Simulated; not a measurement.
The relaxed structure here is a generated cell of TiC: the first start was made by placing the elements on the sites of a structure type, and the end was not matched to a known phase here, so it may be hypothetical. Known forms of TiC include space group No. 225.

One stationary structure of TiC. All values below come from r2SCAN (plane waves to 500 eV, PAW, scalar-relativistic).

```
CELL_PARAMETERS angstrom
     -2.81133     2.81133     2.61361
      2.81133    -2.81133     2.61361
      2.81133     2.81133    -2.61361
ATOMIC_POSITIONS crystal
  C  0.75000 0.75000 0.00000
  C  0.25000 0.25000 0.00000
  C  0.25000 0.75000 0.50000
  C  0.75000 0.25000 0.50000
  Ti 0.18902 0.68902 0.87804
  Ti 0.31098 0.18902 0.50000
  Ti 0.68902 0.81098 0.50000
  Ti 0.81098 0.31098 0.12196
```

Q: Determine the symmetry and give the standard cell with its independent sites.

A: Space group I4/mcm (No. 140); a = b = 5.6227 Å, c = 5.2272 Å, α = β = γ = 90.00°

```tsv
atom	site	symmetry	x	y	z
C	4a	422	0.0000	0.0000	0.2500
C	4b	-42m	0.0000	0.5000	0.2500
Ti	8h	m.2m	0.1890	0.3110	0.0000
```

This is the AFLOW prototype AB_tI16_140_ab_h (B37, as in TlSe).

Q: Give the shortest distances between elements (the closest pairs, up to four, under 3.6 Å).

A: C–Ti 1.99 Å; C–C 2.61 Å; Ti–Ti 2.79 Å.

- Volume per atom = 10.33 Å³
- Band gap = zero (metallic)
- Density of states at the Fermi level = about 0.48 states/eV/atom (0.05 eV Fermi–Dirac broadening, 12×12×12 k-mesh)

No spin polarisation in the result.

The run could not lose the symmetry of its start, so the end can be a saddle point.
